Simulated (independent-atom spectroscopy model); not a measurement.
## Neutron scattering length density of KPrS₂

Material: KPrS₂, density 3.65 g/cm³ (from a cell in the Crystallography Open Database). Computed from tabulated neutron scattering lengths and cross sections; absorption goes as the wavelength, and magnetic scattering is left out.

Wavelength 6 Å.

| Item | Value |
| --- | --- |
| Scattering length density | 1.26 × 10⁻⁶ Å⁻² |
| Critical q | 0.00794 Å⁻¹ |
| Absorption coefficient | 0.440 cm⁻¹ |
| Incoherent coefficient | 0.00269 cm⁻¹ |
| N × coherent cross section (no crystal structure) | 0.0573 cm⁻¹ |
| 1/e length, absorption and incoherent | 22.6 mm |
| X-ray scattering length density at Cu Kα (rₑNΣf₁, Henke) | 27.6 × 10⁻⁶ Å⁻² |
